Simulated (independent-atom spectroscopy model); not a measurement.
## X-ray reflectivity of Zr / GaN

Model calculation of the specular X-ray reflectivity by Parratt recursion with Névot-Croce roughness and Henke factors; no beam divergence or background; θ is the grazing angle of incidence, not 2θ. Photon energy 8047.8 eV; layers from the top.

```csv
layer,density (g/cm³),thickness (nm),roughness of its top (nm)
Zr,6.19,2.73,0.17
GaN,6.15,substrate,0.59
```

```
θ (°)  log₁₀ R
  0.1    -0.01
 0.15    -0.02
  0.2    -0.03
 0.25    -0.04
  0.3    -0.06
 0.35    -0.52
  0.4    -1.09
 0.45    -1.43
  0.5    -1.69
 0.55    -1.90
  0.6    -2.08
 0.65    -2.25
  0.7    -2.39
 0.75    -2.52
  0.8    -2.64
 0.85    -2.75
  0.9    -2.86
 0.95    -2.96
    1    -3.05
 1.05    -3.14
  1.1    -3.22
 1.15    -3.31
  1.2    -3.39
 1.25    -3.46
  1.3    -3.54
 1.35    -3.61
  1.4    -3.68
 1.45    -3.75
  1.5    -3.82
 1.55    -3.89
  1.6    -3.95
 1.65    -4.01
  1.7    -4.07
 1.75    -4.13
  1.8    -4.18
 1.85    -4.24
  1.9    -4.29
 1.95    -4.34
    2    -4.39
 2.05    -4.44
```

The reflectivity stays below one half from 0.35° on. Away from its ends the grid shows no minima deeper than 0.02 in log₁₀ R, and log₁₀ R is -4.4 at 2.05°.
